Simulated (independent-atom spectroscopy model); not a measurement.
Ion backscattering of Sr₃Fe₂Cl₂O₄

Material: Sr₃Fe₂Cl₂O₄, density 4.47 g/cm³ (from a DFT-relaxed cell). Calculated for a thin film: kinematic factor at the mean atomic weight, Rutherford cross section in the laboratory frame with L'Ecuyer screening, area = atoms × cross section. Energy loss, isotope splitting and nuclear resonances are left out, resolution is ideal, and atoms about as light as the ion give no peak.

Conditions: 2 MeV ⁷Li ions, scattering angle 170°.

```
energy (keV)  assignment  relative intensity  kinematic factor  cross section (b/sr)
         309           O                 4.0            0.1544                 0.124
         902          Cl                12.6            0.4510                 0.788
        1211          Fe                30.7            0.6057                  1.93
        1454          Sr               100.0            0.7272                  4.18
```

Q: How do the shares of the listed intensity compare with the atomic fractions?

A: Sr: 67.9 % of the intensity, 27.3 % of the atoms; Fe: 20.9 % of the intensity, 18.2 % of the atoms; Cl: 8.5 % of the intensity, 18.2 % of the atoms; O: 2.7 % of the intensity, 36.4 % of the atoms. The Rutherford cross section grows roughly as Z².
